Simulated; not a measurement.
LiNbSe$_{2}$:
```cif
data_Li2Nb2Se4
_chemical_formula_sum 'Se4 Nb2 Li2'
_space_group_name_H-M_alt 'P63/mmc'
_space_group_IT_number 194
_space_group_name_Hall '-P 6c 2c'
_cell_length_a 3.47443
_cell_length_b 3.47443
_cell_length_c 13.24562
_cell_angle_alpha 90.000
_cell_angle_beta 90.000
_cell_angle_gamma 120.000
loop_
_atom_site_label
_atom_site_type_symbol
_atom_site_symmetry_multiplicity
_atom_site_Wyckoff_symbol
_atom_site_fract_x
_atom_site_fract_y
_atom_site_fract_z
_atom_site_occupancy
Se1 Se 4 f 0.66667 0.33333 0.12428 1
Nb1 Nb 2 b 0.00000 0.00000 0.25000 1
Li1 Li 2 a 0.00000 0.00000 0.00000 1
```

Relaxed at zero pressure with PBE+D3(BJ) (plane waves, PAW).

Task: The volume is lowered by 3 % and shape and atoms relax at that volume. What pressure results, and how do the axes share the change?

Result: 2.5 GPa; a -0.9 %, b -0.9 %, c -1.3 %; the energy rises by 4 meV/atom.

Task: Give the new structure.

Result: 
Space group P6₃/mmc (No. 194); a = b = 3.445 Å, c = 13.070 Å, α = β = 90.00°, γ = 120.00°

| atom | site | symmetry | x | y | z |
|---|---|---|---|---|---|
| Se | 4f | 3m. | 0.6667 | 0.3333 | 0.1226 |
| Nb | 2b | -6m2 | 0.0000 | 0.0000 | 0.2500 |
| Li | 2a | -3m. | 0.0000 | 0.0000 | 0.0000 |

The phase is kept; no other phase was compared at this pressure.

Space group P6_3/mmc. A made-up cell: these elements were put on the sites of a structure type; the Crystallography Open Database copy checked does not list it. Its standing as an ambient phase is unchecked. The PBE+D3(BJ) relaxation kept the symmetry of its start; of distortions, only those at the zone centre were tested. The run is not spin-polarised.

Potentials: the later of the program's two PAW sets.
